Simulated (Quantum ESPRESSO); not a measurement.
Field gradients of MgZn$_{3}$S$_{4}$ from PBE PAW (JTH datasets; density from pw.x of a modified build of Quantum ESPRESSO, gradients reconstructed from it by a script), 20 Ha, k-mesh 4×4×4 through Γ:

```xyz
8
Lattice="5.4548 0.0000 0.0000 0.0000 5.4548 0.0000 0.0000 0.0000 5.4548" Properties=species:S:1:pos:R:3 pbc="T T T"
Mg     2.7274     2.7274     2.7274
Zn     0.0000     0.0000     2.7274
Zn     2.7274     0.0000     0.0000
Zn     0.0000     2.7274     0.0000
S      4.1256     4.1256     1.3292
S      4.1256     1.3292     4.1256
S      1.3292     1.3292     1.3292
S      1.3292     4.1256     4.1256
```
Geometry: a computed entry of the Materials Project; it was not checked against measured cells. It is MgZn3S4 in P-43m; whether this form has been observed was not checked. Stability against distortions was not tested.

Vzz is the sum of three terms, each taken along its main axis: the smooth valence density, the ions (nucleus and frozen core) with the augmentation charges of all other spheres, and the all-electron minus smooth density in the atom's own sphere. The split hangs on the datasets.  Cores are frozen. Against all-electron runs on small test molecules, this scheme's |Vzz| missed by +4 % on Zn, −3 % on S.

```
site                  smooth valence density  ions and other spheres  own sphere  Vzz (a.u.)
--------------------  ----------------------  ----------------------  ----------  ----------
Zn (atoms 2, 3, 4)                    -0.034                   0.034           …           …
S (atoms 5, 6, 7, 8)                  -0.007                  -0.033           …           …
```

Question: Complete the blanks.

Answer: 
- Zn (atoms 2, 3, 4), own sphere: -0.084
- Zn (atoms 2, 3, 4), Vzz (a.u.): -0.084
- S (atoms 5, 6, 7, 8), own sphere: -0.449
- S (atoms 5, 6, 7, 8), Vzz (a.u.): -0.489
